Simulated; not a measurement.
### Question
Each is relaxed and computed with PBEsol (plane waves, PAW). Which is the only one with a gap?
(A) WC, rock salt
(B) Si3W5, I4/mcm (Si on 4a, Si on 8h, W on 16k, W on 4b)
(C) WO3, P4/ncc (W on 4c, O on 8f, O on 4c)
(D) W2C, P-31m (W on 6k, C on 1a, C on 2d)

### Answer
C, WO3, P4/ncc (W on 4c, O on 8f, O on 4c). WO3: gap 1.04 eV (indirect); Si3W5: metal; WC: metal; W2C: metal. Not the usual ambient phase: WC, rock salt. Standing as an ambient phase not checked: WO3, P4/ncc (W on 4c, O on 8f, O on 4c); Si3W5, I4/mcm (Si on 4a, Si on 8h, W on 16k, W on 4b); W2C, P-31m (W on 6k, C on 1a, C on 2d). All cells were relaxed under the symmetry of their starts (and spin orders); stability against distortions was not tested throughout. Rows with no word on spin ran without spin polarisation. Scalar-relativistic: spin–orbit coupling is off unless named, which matters more the heavier the elements.

Potentials: the later of the program's two PAW sets.
